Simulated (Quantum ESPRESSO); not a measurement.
```
CELL_PARAMETERS angstrom
      5.36655     0.00000     0.00000
      0.00000     5.36655     0.00000
      0.00000     0.00000     5.44746
ATOMIC_POSITIONS crystal
  K  0.00000 0.00000 0.00000
  Ca 0.50000 0.50000 0.50000
  Cl 0.00000 0.50000 0.50000
  Cl 0.50000 0.00000 0.50000
  Cl 0.50000 0.50000 0.00000
```
The cell was made here from a computed Materials Project entry: strained by +1 % along the cube axis and by -0.5 % across it, atoms relaxed (PBE without dispersion, pw.x of a modified build of Quantum ESPRESSO, symmetry kept). The parent is KCaCl3 in Pm-3m; whether this form has been observed was not checked. Stability against distortions was not tested.

A lattice sum over point charges, one formal value an element (K +1, Ca +2, Cl -1), with no Sternheimer factor, costs far less than a self-consistent run. Taken along the main axis of each site's self-consistent tensor, it gives:

| site | V along that axis, point charges (a.u.) |
|---|---|
| Ca (atom 2) | 0.001 |
| Cl1 (atoms 3, 4) | 0.042 |
| Cl2 (atom 5) | 0.038 |

How do the values of the PAW reconstruction of the field gradient on a scalar-relativistic PBE ground state (Quantum ESPRESSO, JTH datasets) compare?


```json
[
 {"site": "Ca", "Vzz, PAW (a.u.)": "0.055", "PAW over point charges": "–"},
 {"site": "Cl1", "Vzz, PAW (a.u.)": "0.330", "PAW over point charges": "7.9"},
 {"site": "Cl2", "Vzz, PAW (a.u.)": "0.353", "PAW over point charges": "9.2"}
]
```
  Cores are frozen. Against all-electron runs on small test molecules, this scheme's |Vzz| missed by −3 to −9 % on Cl. Ca had no test against all-electron runs.
